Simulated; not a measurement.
SiSe2:
```xyz
3
Lattice="1.7251 0.9960 6.5433 -1.7251 0.9960 6.5433 0.0000 -1.9920 6.5433" Properties=species:S:1:pos:R:3 pbc="T T T"
Si     0.0000     0.0000    19.6298
Se     0.0000     0.0000    14.6744
Se     0.0000     0.0000    11.4981
```

Relaxed with PBE. Special points in fractions of this cell's reciprocal vectors: Γ (0.000, 0.000, 0.000); T (0.500, 0.500, 0.500); H2 (0.818, 0.182, 0.500); H0 (0.500, -0.182, 0.182); L (0.500, 0.000, 0.000); S0 (0.341, -0.341, 0.000); S2 (0.659, 0.000, 0.341); F (0.500, 0.000, 0.500).

Task: List the band energies nearest the Fermi level at these points for plane-wave PAW PBE.

Result: In eV from the Fermi level; about four levels below and three above (degenerate sets whole), none deeper than 8.9 eV; points with the same levels are listed once.

```json
[
 {"k": "Γ", "below": "-7.62 -1.61 -1.07 -1.07", "above": "0.26 0.26 0.59"},
 {"k": "T", "below": "-6.84 -3.36 -1.11 -1.11", "above": "0.36 0.36 1.64"},
 {"k": "H2", "below": "-4.93 -4.21 -3.43 -0.75", "above": "0.65 1.95 5.19"},
 {"k": "L", "below": "-2.89 -1.15 -1.07 -0.14", "above": "1.46 3.63 4.94"},
 {"k": "S0", "below": "-4.94 -4.21 -3.48 -0.71", "above": "0.65 2.00 5.04"},
 {"k": "F", "below": "-2.97 -1.34 -0.95 -0.07", "above": "1.72 3.27 4.47"}
]
```

Space group R3m. The cell is a constructed one: a structure type filled with these elements; neither database checked (COD, Materials Project) lists it. COD files the formula under space group No. 72, so this cell is another polymorph or a model. Its standing as an ambient phase is unchecked. The cell was relaxed with PBE under the symmetry of its start; whether a distortion lowers the energy is not shown. A crystal of weakly bound layers computed without a dispersion correction: the cell and the soft elastic constants depend strongly on that. Spin–orbit coupling is left out wherever it is not named.

Potentials: the later of the program's two PAW sets.
